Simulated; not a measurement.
Nb$_{3}$Au:
Space group Pm-3n (No. 223); a = 5.175 Å, b = 5.175 Å, c = 5.175 Å, α = 90.00°, β = 90.00°, γ = 90.00°

| atom | site | symmetry | x | y | z |
|---|---|---|---|---|---|
| Nb | 6c | -4m.2 | 0.0000 | 0.5000 | 0.2500 |
| Au | 2a | m-3. | 0.0000 | 0.0000 | 0.0000 |

This is the PBEsol-relaxed structure.

### Question
All from the unnamed program at the PBEsol level (PAW), unless another level is named. Give the Young's modulus.

### Answer
203 GPa.

### Question
What about the elastic constants (relaxed ions, GPa)?

### Answer
C11 = 376, C12 = 113, C44 = 52.1.

The first step of the workflow began from a Materials Project structure, measured or hypothetical; the Crystallography Open Database files this formula in space group No. 223, but the cells were not matched. Whether it is the stable phase at ambient conditions was not checked. The cell was relaxed with PBEsol under the symmetry of its start; its stability against distortions is not shown here. No spin polarisation was allowed. As this level gives no gap, shear constants depend on the k-mesh and smearing (Fermi–Dirac, 0.1 eV here). Spin–orbit coupling is left out wherever it is not named.

Potentials: the later of the program's two PAW sets.
